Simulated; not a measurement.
Ti2Cu:
```cif
data_Cu2Ti4
_chemical_formula_sum 'Ti4 Cu2'
_space_group_name_H-M_alt 'I4/mmm'
_space_group_IT_number 139
_space_group_name_Hall '-I 4 2'
_cell_length_a 2.86464
_cell_length_b 2.86464
_cell_length_c 10.46916
_cell_angle_alpha 90.000
_cell_angle_beta 90.000
_cell_angle_gamma 90.000
loop_
_atom_site_label
_atom_site_type_symbol
_atom_site_symmetry_multiplicity
_atom_site_Wyckoff_symbol
_atom_site_fract_x
_atom_site_fract_y
_atom_site_fract_z
_atom_site_occupancy
Ti1 Ti 4 e 0.00000 0.00000 0.33872 1
Cu1 Cu 2 a 0.00000 0.00000 0.00000 1
```
(The calculation used a cell of 3 atoms; values per cell refer to that cell.)

Relaxed with LDA.

Decompose the optical modes at the zone centre into irreducible representations, and say which are infrared and Raman allowed.

Point group 4/mmm: Γ_opt = A1g + A2u + Eg + Eu. Infrared: A2u, Eu. Raman: A1g, Eg.

Assign frequencies (DFPT, LDA in a plane-wave PAW code).

A2u 174, Eu 179, Eg 241, A1g 300 cm⁻¹.

The first step of the workflow began from a Materials Project structure, measured or hypothetical; the Crystallography Open Database copy checked does not list it. Its standing as an ambient phase is unchecked. The cell was relaxed with LDA under the symmetry of its start; its stability against distortions is not shown here. No spin polarisation was allowed. As this level gives no gap, phonon frequencies hold no LO–TO term and depend on the k-mesh and smearing (Fermi–Dirac, 0.1 eV here).

Potentials: the later of the program's two PAW sets.
